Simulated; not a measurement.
ScAl$_{3}$N$_{4}$ in space group P-6m2 (No. 187; Pearson symbol hP8), PBEsol in a plane-wave PAW code, all energies at zero smearing, with the estimated change up to a 700 eV cutoff added, with one set of potentials and settings (totals compare only within such a set). Cell of 8 atoms (3 Al, 4 N, 1 Sc): -5210.330 eV.

```
element                reference phase  E (eV/atom)
-------  -----------------------------  -----------
Al          Fm-3m, 1 atoms in the cell    -524.5512
N            Pa-3, 8 atoms in the cell    -378.4910
Sc       P6_3/mmc, 2 atoms in the cell   -2111.3717
```

Formation energy per atom, worked out: (-5210.330 − 3×(-524.5512) − 4×(-378.4910) − 1×(-2111.3717))/8 = -1.418 eV/atom (-137 kJ per mol of atoms), at 0 K, without zero-point energy or fitted corrections.

The start of the workflow was typed in or built on a structure type; neither database checked (COD, Materials Project) lists it. Whether it is the stable phase at ambient conditions was not checked. The cell was relaxed with PBEsol under the symmetry of its start; its stability against distortions is not shown here. No spin polarisation was allowed. The references are the lowest solids computed at this level, not always the standard phases (solids in place of the gases).

Potentials: the earlier of the program's two PAW sets. The files were generated under PBE; for other functionals the program regenerates the frozen cores, and for LDA and PBEsol the local potential too.
